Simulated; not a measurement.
A run. Input:

Input:
```yaml
crystal:
  lattice:
    - [3.1583576147, 0.0, 0.0]
    - [-1.5791788073, 2.7352179286, 0.0]
    - [0.0, 0.0, 5.2414880034]
  atoms:
    - { symbol: B, position: [0.6666666667, 0.3333333333, 0.500475461] }
    - { symbol: B, position: [0.3333333333, 0.6666666667, 0.000475461] }
    - { symbol: P, position: [0.6666666667, 0.3333333333, 0.874524539] }
    - { symbol: P, position: [0.3333333333, 0.6666666667, 0.374524539] }
kpoints:
  mp_grid: { grid: [10, 10, 5] }
  band_path:
    path:
      - [[0.0, 0.0, 0.0], [0.5, 0.0, 0.0], [0.3333333333, 0.3333333333, 0.0], [0.0, 0.0, 0.0], [0.0, 0.0, 0.5], [0.5, 0.0, 0.5], [0.3333333333, 0.3333333333, 0.5], [0.0, 0.0, 0.5]]  # Γ-M-K-Γ-A-L-H-A
      - [[0.5, 0.0, 0.5], [0.5, 0.0, 0.0]]  # L-M
      - [[0.3333333333, 0.3333333333, 0.5], [0.3333333333, 0.3333333333, 0.0]]  # H-K
      - [VBM, CBM]
    npoints: 12
basis: { xc_grid: 2 }
hamiltonian:
  xc: lda
  pseudopotentials: { kind: paw }
scf:
  n_extra_bands: 8
  convergence: { dr2_threshold: 0.0000000001 }
  occupations: { method: fixed }
checkpoint: { write: static.run }
output:
  forces: true
  stress: true
  eigenvalues: true
  cutoff_correction: 700 eV
  dos:
    e_range: [-15.0, 12.0]
    de: 0.05
    nscf_kmesh: { grid: [15, 15, 8] }
    projected: { site_lists: { cell: [B, P] } }
```

Output (shortened):

```
Pseudopotential: B, paw, valence charge 3
Pseudopotential: P, paw, valence charge 5
Functional definition: SPW92
Crystal: 4 atoms, lattice volume = 45.280 Å³
Basis set: ecut = 420 eV, 881 PW (Γ), exchange–correlation on 48×48×72 points (8 copies of the dense FFT grid, shifted against one another)
Bands: 16, of which v1, the nominal top of the filled ones, is band 8 counted from 1 (7 counted from 0)
Symmetry: 12 space group operations
Space group: P63mc (ITA 186), of the structure as read, at distance tolerance 3.6e-5 Å
k-points: 42 of 500 (time reversal used)
SCF iter   1: F=—  HF=-1753.238366 eV  |F-HF|=—  |Δ(HF+E_count)|=         —  Δρ=5.09e-3  dr2=8.30e-3  ethr=1.77e-3  ⟨swp⟩=4.3  Hψ=3396  notcnv=0  defer=246
preconditioner: auto → none
SCF iter   2: F=—  HF=-1753.236733 eV  |F-HF|=—  |Δ(HF+E_count)|=   1.63e-3  Δρ=2.25e-3  dr2=1.21e-3  ethr=5.19e-5  ⟨swp⟩=2.5  Hψ=1344  notcnv=0  defer=251
SCF iter   3: F=—  HF=-1753.236479 eV  |F-HF|=—  |Δ(HF+E_count)|=   2.53e-4  Δρ=9.42e-4  dr2=1.94e-4  ethr=7.55e-6  ⟨swp⟩=2.7  Hψ=909  notcnv=0  defer=251
SCF iter   4: F=—  HF=-1753.236446 eV  |F-HF|=—  |Δ(HF+E_count)|=   3.30e-5  Δρ=6.47e-5  dr2=1.87e-6  ethr=1.21e-6  ⟨swp⟩=1.0  Hψ=562  notcnv=0  defer=247
SCF iter   5: F=—  HF=-1753.236446 eV  |F-HF|=—  |Δ(HF+E_count)|=   9.49e-8  Δρ=1.44e-5  dr2=3.81e-8  ethr=1.17e-8  ⟨swp⟩=2.0  Hψ=904  notcnv=0  defer=229
SCF iter   6: F=—  HF=-1753.236446 eV  |F-HF|=—  |Δ(HF+E_count)|=   4.65e-9  Δρ=2.63e-6  dr2=3.12e-9  ethr=2.38e-10  ⟨swp⟩=2.2  Hψ=885  notcnv=0  defer=229
SCF iter   7: F=-1753.236446 eV  HF=-1753.236446 eV  |F-HF|=1.18e-11  |Δ(HF+E_count)|=  9.30e-10  Δρ=1.85e-7  dr2=1.68e-11  ethr=1.00e-12  ⟨swp⟩=9.9  Hψ=4777  notcnv=0
SCF 1 converged in 7 iterations: F = -1753.236446 eV  dr2 = 1.68e-11
NSCF: frozen V_eff on 28 k-points
NSCF: frozen V_eff on 28 k-points
NSCF: frozen V_eff on 28 k-points
NSCF: frozen V_eff on 21 k-points
NSCF: frozen V_eff on 12 k-points
NSCF: frozen V_eff on 6 k-points
NSCF: frozen V_eff on 6 k-points
NSCF: frozen V_eff on 6 k-points
NSCF: frozen V_eff on 6 k-points
NSCF: frozen V_eff on 124 k-points
NSCF: frozen V_eff on 135 k-points
SCF converged after 7 iterations
Free energy (F): -1753.236446 eV
Harris-Foulkes:  -1753.236446 eV  (|F-HF|=1.18e-11)
Internal energy: -1753.236446 eV  (E = F + TS)
E sigma→0 (E₀):  -1753.236446 eV
Estimated correction to a cutoff of 700 eV: -0.006210 eV
Fermi energy:    9.807125 eV
--- Per-component energies (eV) ---
  E_band       = 46.450598
  E_kinetic    = 247.263772
  E_local      = -137.103467  (includes V_loc(G=0)·N_el)
  E_nonlocal   = 94.214669
  E_hartree    = 33.823371
  E_xc         = -189.917895
  E_vxc        = -202.519487  (∫ρ·V_xc dr)
  E_paw        = -1225.532570  (= ΣΔE_a)
  E_vpaw       = -23.051629  (= ΣTr[D̂ρ^β])
  E_aug_tail   =  0.000000  (compensation charges beyond the density's cutoff)
  E_ewald      = -576.310697
  E_core_change = 0.326372  (= ΣΔE_core)
  E_smearing   =  0.000000  (= −TS)
  E_closure    = 0.000000  (closes the sum)
  Σ components = -1753.236446   (vs F -1753.236446, Δ=0.00e0)
  [band-id]    e_kinetic+e_local+e_nonlocal+2·e_hartree+e_vxc+e_vpaw+e_augmentation_tail = 46.450599   (vs E_band 46.450598, Δ=1.11e-6)
--- Forces (eV/Å), atoms counted from 1 ---
  atom   1  B      0.00000000     0.00000000    -0.00047657
  atom   2  B      0.00000000     0.00000000    -0.00047657
  atom   3  P      0.00000000     0.00000000     0.00047837
  atom   4  P      0.00000000     0.00000000     0.00047837
  max |Σ_I F_I| component: 3.59e-6 eV/Å
--- Stress (GPa, compression-positive) ---
       -0.012096       0.000000       0.000000
        0.000000      -0.012096       0.000000
        0.000000       0.000000      -0.027125
  P = ⅓ Tr σ = -0.0171 GPa (-0.171 kbar)
--- Band table (eV; the first three rows and the last of 42) ---
  k-point 0: bands = ["-6.2025", "-2.8574", "0.2313", "7.6470", "7.6470", "9.3426", "9.8071", "9.8071", "12.5364", "12.5364", "13.0051", "13.1579", "15.6076", "15.6076", "18.0514", "19.0612"]
  k-point 1: bands = ["-6.0219", "-3.5517", "1.2553", "7.7901", "7.7901", "8.0428", "9.4779", "9.4779", "12.8453", "12.8453", "13.2413", "13.4801", "15.2223", "15.2223", "18.4483", "19.6008"]
  k-point 2: bands = ["-5.4870", "-4.6264", "3.2982", "5.6825", "8.2021", "8.2021", "8.8187", "8.8187", "13.4588", "13.5397", "13.5397", "13.6639", "14.3960", "14.3960", "19.5674", "20.6493"]
  k-point 41: bands = ["-1.7836", "-1.4021", "1.0061", "1.3774", "2.9487", "3.7207", "6.4036", "6.8609", "13.0399", "13.1909", "13.8298", "15.7828", "17.4433", "17.6003", "18.8598", "18.8954"]
```

Cost: around 15 core-seconds (rough) on shared cores.

Space group P6_3mc (wurtzite). The first step of the workflow began from a Materials Project structure, measured or hypothetical; the Crystallography Open Database copy checked does not list it. It is not the phase usual at ambient conditions (space group No. 216). The LDA relaxation kept the symmetry of its start; phonons on a q-mesh show no instability.

Potentials: the later of the program's two PAW sets.

The program is a plane-wave DFT code.
